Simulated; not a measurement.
Hg₂O in space group Pn-3m (No. 224; O on 2a, Hg on 4b) under volume change, plane-wave PAW r²SCAN, scaled uniformly.

| V (Å³/atom) | E − E(relaxed) (meV/atom) | P (GPa) |
|---|---|---|
| 21.012 | 35.4 | 5.94 |
| 21.704 | (withheld) | (withheld) |
| 22.397 | 3.6 | 1.69 |
| 23.090 | 0.0 | 0.00 |
| 23.782 | (withheld) | (withheld) |
| 24.475 | 11.7 | -2.50 |
| 25.168 | 24.3 | -3.30 |

### Question
Complete the blanks.

### Answer

- 23.782, E − E(relaxed) (meV/atom): 3.2
- 23.782, P (GPa): -1.41
- 21.704, E − E(relaxed) (meV/atom): 14.9
- 21.704, P (GPa): 3.62

### Question
What does a third-order Birch–Murnaghan fit give for V₀, B₀ and B′?

### Answer
V₀ = 23.09 Å³/atom, B₀ = 49.2 GPa, B′ = 5.4.

The start of the workflow was typed in or built on a structure type; neither database checked (COD, Materials Project) lists it. Whether it is the stable phase at ambient conditions was not checked. Symmetry was held in the r²SCAN relaxation; its stability against distortions is not shown here. Spin–orbit coupling is left out wherever it is not named.

Potentials: the earlier of the program's two PAW sets. The files were generated under PBE; for other functionals the program regenerates the frozen cores, and for LDA and PBEsol the local potential too.
